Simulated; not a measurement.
PtW:
```yaml
crystal:
  lattice:
    - [0.00000, 2.60079, 2.60079]
    - [2.60079, 0.00000, 2.60079]
    - [2.60079, 2.60079, 0.00000]
  atoms:
    - { symbol: Pt, position: [0.00000, 0.00000, 0.00000] }
    - { symbol: W, position: [0.50000, 0.50000, 0.50000] }
```

Relaxed with PBEsol. Special points in fractions of this cell's reciprocal vectors: Γ (0.000, 0.000, 0.000); X (0.500, 0.000, 0.500); U (0.625, 0.250, 0.625); K (0.375, 0.375, 0.750); L (0.500, 0.500, 0.500); W (0.500, 0.250, 0.750).

Problem. List the band energies nearest the Fermi level at these points for PBEsol with spin–orbit coupling (plane waves, PAW).

Solution. In eV from the Fermi level; about four levels below and three above (degenerate sets whole), none deeper than 8.9 eV; points with the same levels are listed once.

```csv
k,below,above
Γ,-5.74 -5.74 -5.74 -5.74 -5.31 -5.31,1.59 1.59 1.59 1.59
X,-2.73 -2.73 -1.54 -1.54,0.74 0.74 1.07 1.07
U,-0.88 -0.88 -0.15 -0.15,0.46 0.46 0.84 0.84
L,-2.00 -2.00 -1.75 -1.75,0.12 0.12 0.50 0.50
W,-2.97 -2.97 -1.73 -1.73,0.07 0.07 0.12 0.12
```

Space group Fm-3m (rock salt). The start of the workflow was typed in or built on a structure type; neither database checked (COD, Materials Project) lists it. Whether it is the stable phase at ambient conditions was not checked. Symmetry was held in the PBEsol relaxation; of distortions, only those at the zone centre were tested. The run is not spin-polarised. Its formation energy is positive at this level, so the cell may be metastable or incomplete.

Potentials: the earlier of the program's two PAW sets. The files were generated under PBE; for other functionals the program regenerates the frozen cores, and for LDA and PBEsol the local potential too.
